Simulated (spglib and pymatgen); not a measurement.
## Bi structure problem

```
Bi
1.0
    3.48860    -3.13258     0.00000
    3.48860     3.13258     0.00000
   -1.26023     0.00000     3.11355
Bi
2
Direct
  0.24694   0.24694   0.14262
  0.75306   0.75306   0.85738
```

Question: Compute the reciprocal basis b1, b2, b3 (a_i·b_j = 2π δ_ij).

Answer: rows in 1/Å:
```
 0.9005  -1.0029   0.3645
 0.9005   1.0029   0.3645
 0.0000   0.0000   2.0180
```

Zone volume 3.645 Å⁻³.

Question: How many irreducible k-points remain of a Γ-centred 7×7×11 mesh, with time reversal?

Answer: 156 of 539.

The structure is the DFT-relaxed one (GGA, GGA+U or r2SCAN) of Materials Project entry mp-23157. Analysis: spglib and pymatgen, 0.01 Å.
